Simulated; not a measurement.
SiCO₄ in space group I-4 (No. 82; Si on 2a, C on 2c, O on 8g) under volume change, r²SCAN (plane waves, PAW), shape and atoms relaxed at each volume.

```json
[
 {"V (Å³/atom)": "9.429", "E − E(relaxed) (meV/atom)": "20.8", "P (GPa)": "7.63", "gap on the k-mesh (eV)": "8.36"},
 {"V (Å³/atom)": "9.740", "E − E(relaxed) (meV/atom)": "8.8", "P (GPa)": "4.73", "gap on the k-mesh (eV)": "8.20"},
 {"V (Å³/atom)": "10.051", "E − E(relaxed) (meV/atom)": "2.1", "P (GPa)": "2.19", "gap on the k-mesh (eV)": "8.06"},
 {"V (Å³/atom)": "10.362", "E − E(relaxed) (meV/atom)": "0.0", "P (GPa)": "-0.01", "gap on the k-mesh (eV)": "7.91"},
 {"V (Å³/atom)": "10.673", "E − E(relaxed) (meV/atom)": "2.0", "P (GPa)": "-2.00", "gap on the k-mesh (eV)": "7.78"},
 {"V (Å³/atom)": "10.984", "E − E(relaxed) (meV/atom)": "7.6", "P (GPa)": "-3.78", "gap on the k-mesh (eV)": "7.65"},
 {"V (Å³/atom)": "11.295", "E − E(relaxed) (meV/atom)": "16.5", "P (GPa)": "-5.35", "gap on the k-mesh (eV)": "7.53"}
]
```

Question: What does a third-order Birch–Murnaghan fit give for V₀, B₀ and B′?

Answer: V₀ = 10.36 Å³/atom, B₀ = 70.4 GPa, B′ = 3.0.

Question: How does the gap respond to pressure near equilibrium?

Answer: dE_g/d ln V ≈ -4.6 eV, so dE_g/dP = −(dE_g/d ln V)/B₀ ≈ 65 meV/GPa (for the gap sampled on this mesh).

The start of the workflow was typed in or built on a structure type; neither database checked (COD, Materials Project) lists it. Its standing as an ambient phase is unchecked. Symmetry was held in the r²SCAN relaxation; its stability against distortions is not shown here.

Potentials: the later of the program's two PAW sets.
